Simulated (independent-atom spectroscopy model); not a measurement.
## X-ray reflectivity of NiO / InP

Model calculation of the specular X-ray reflectivity by Parratt recursion with Névot-Croce roughness and Henke factors; no beam divergence or background; θ is the grazing angle of incidence, not 2θ. Photon energy 8047.8 eV; layers from the top.

```
layer  density (g/cm³)  thickness (nm)  roughness of its top (nm)
  NiO             6.52            4.47                        0.9
  InP             4.81       substrate                       0.34
```

```
θ (°)  log₁₀ R
  0.1    -0.01
 0.15    -0.01
  0.2    -0.02
 0.25    -0.04
  0.3    -0.19
 0.35    -0.66
  0.4    -0.97
 0.45    -1.23
  0.5    -1.46
 0.55    -1.69
  0.6    -1.91
 0.65    -2.14
  0.7    -2.38
 0.75    -2.64
  0.8    -2.91
 0.85    -3.21
  0.9    -3.55
 0.95    -3.93
    1    -4.30
 1.05    -4.51
  1.1    -4.47
 1.15    -4.37
  1.2    -4.29
 1.25    -4.26
  1.3    -4.27
 1.35    -4.30
  1.4    -4.37
 1.45    -4.45
  1.5    -4.56
 1.55    -4.69
  1.6    -4.84
 1.65    -5.01
  1.7    -5.19
 1.75    -5.38
  1.8    -5.58
 1.85    -5.75
  1.9    -5.88
 1.95    -5.96
    2    -5.99
 2.05    -5.99
  2.1    -5.99
 2.15    -6.00
  2.2    -6.02
 2.25    -6.06
  2.3    -6.10
 2.35    -6.15
  2.4    -6.21
 2.45    -6.28
  2.5    -6.35
 2.55    -6.42
  2.6    -6.49
 2.65    -6.56
  2.7    -6.63
 2.75    -6.69
  2.8    -6.75
 2.85    -6.82
  2.9    -6.87
 2.95    -6.93
    3    -6.99
 3.05    -7.05
```

The reflectivity stays below one half from 0.35° on. Away from its ends the grid shows 1 minimum deeper than 0.02 in log₁₀ R, and log₁₀ R is -7.0 at 3.05°.
